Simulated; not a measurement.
Question: Name crystals whose computed values (the unnamed program at the PBEsol level (PAW)) fall in these windows: B₀ by P(V) fit (GPa) 49 to 67; Θ_D (K) 180 to 260.

Answer: 

```json
[
 {"crystal": "ZnCdSe2, P3m1 (Zn on 1a, Cd on 1c, Se on 1c, Se on 1a)", "B₀ by P(V) fit (GPa)": "56.1", "Θ_D (K)": "216"},
 {"crystal": "CuCl, wurtzite", "B₀ by P(V) fit (GPa)": "61.0", "Θ_D (K)": "205"},
 {"crystal": "Sb, simple cubic", "B₀ by P(V) fit (GPa)": "64.9", "Θ_D (K)": "203"},
 {"crystal": "LaSb, rock salt", "B₀ by P(V) fit (GPa)": "57.1", "Θ_D (K)": "224"},
 {"crystal": "ZnCdSe2, R3m (Zn on 3a, Cd on 3a, Se on 3a, Se on 3a)", "B₀ by P(V) fit (GPa)": "56.6", "Θ_D (K)": "219"}
]
```
Others may fit too.

Not the usual ambient phase: CuCl, wurtzite; Sb, simple cubic. Standing as an ambient phase not checked: ZnCdSe2, P3m1 (Zn on 1a, Cd on 1c, Se on 1c, Se on 1a); LaSb, rock salt; ZnCdSe2, R3m (Zn on 3a, Cd on 3a, Se on 3a, Se on 3a). All cells were relaxed under the symmetry of their starts (and spin orders); stability against distortions was not tested throughout. Rows with no word on spin ran without spin polarisation. Spin–orbit coupling is left out wherever it is not named.

Potentials: the later of the program's two PAW sets.
